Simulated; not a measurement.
TaAs₄Ge₂:
```yaml
crystal:
  lattice:
    - [3.76559, 0.00000, 0.00000]
    - [-1.88279, 3.26110, 0.00000]
    - [0.00000, 0.00000, 47.00000]
  atoms:
    - { symbol: As, position: [0.33333, 0.66667, 0.39173] }
    - { symbol: Ge, position: [0.66667, 0.33333, 0.41604] }
    - { symbol: As, position: [0.66667, 0.33333, 0.46824] }
    - { symbol: Ta, position: [0.00000, 0.00000, 0.50000] }
    - { symbol: As, position: [0.66667, 0.33333, 0.53176] }
    - { symbol: Ge, position: [0.66667, 0.33333, 0.58396] }
    - { symbol: As, position: [0.33333, 0.66667, 0.60827] }
```
The layer is periodic in x and y and isolated along z.

Relaxed with PBE.

Task: All from plane-wave PAW PBE, unless another level is named. Give the electronic character.

Result: metallic.

Task: Predict the gap with spin–orbit coupling.

Result: none.

Task: Give the work function.

Result: 4.86 eV.

Space group P-6m2 (MA2Z4 (prismatic core, outer Z over the empty site)-type). The layer was typed in or built on a layer type; whether it exists free-standing was not checked. The PBE relaxation kept the symmetry of its start; whether a distortion lowers the energy is not shown. The workflow began spin-polarised and lost its moments. The cell computed holds one Ta atom, so no antiferromagnetic order was within reach. Scalar-relativistic: spin–orbit coupling is off unless named, which matters more the heavier the elements.

Potentials: the later of the program's two PAW sets.
